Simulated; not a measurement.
Here is the system:

Starting cell, TiPbO3 (cubic perovskite):

```
TiPbO3
1.0
    3.93551     0.00000     0.00000
    0.00000     3.93551     0.00000
    0.00000     0.00000     3.93551
Pb Ti O
1 1 3
Direct
  0.00000   0.00000   0.00000
  0.50000   0.50000   0.50000
  0.00000   0.50000   0.50000
  0.50000   0.50000   0.00000
  0.50000   0.00000   0.50000
```

Scan: atom 5 (O, nearest neighbour Ti at 1.968 Å; its periodic images, 3.9 Å or more away, move with it) is displaced along Cartesian x, direction (1.000, 0.000, 0.000) in Cartesian axes, by s. The other atoms stay.

All values below come from r2SCAN (plane waves to 500 eV, PAW, scalar-relativistic). k mesh 7×7×7 (Γ-centred), Fermi-Dirac smearing 0.05 eV. The energy includes the smearing's −TS. Spin-orbit coupling is left out, though Pb is heavy. The PAW data are the program's earlier set. This is a high-temperature form of TiPbO3. TiPbO3 is run without spin polarisation. TiPbO3 was relaxed with its symmetry unable to fall. The zero of ΔE is the undisplaced structure.

The scan covers s from -0.590 to 0.590 Å in 11 points.

**Question.** Is the energy the same for equal positive and negative displacements?

**Answer.** Even: the same for both signs. With its periodic images moving along, the atom's site symmetry in this cell is 4/mmm.

**Question.** What is the energy change at s = 0.590 Å?

**Answer.** 749 meV/cell.

**Question.** What force acts on the atom along the line at s = -0.590 Å?

**Answer.** 2.90 eV/Å.

**Question.** What is the force constant k = d²E/ds² of this move at s = 0?

**Answer.** 3.55 eV/Å².

(For displaced atoms, the force is minus the slope of the energy, and its curvature is a force constant, which sets phonon frequencies.)
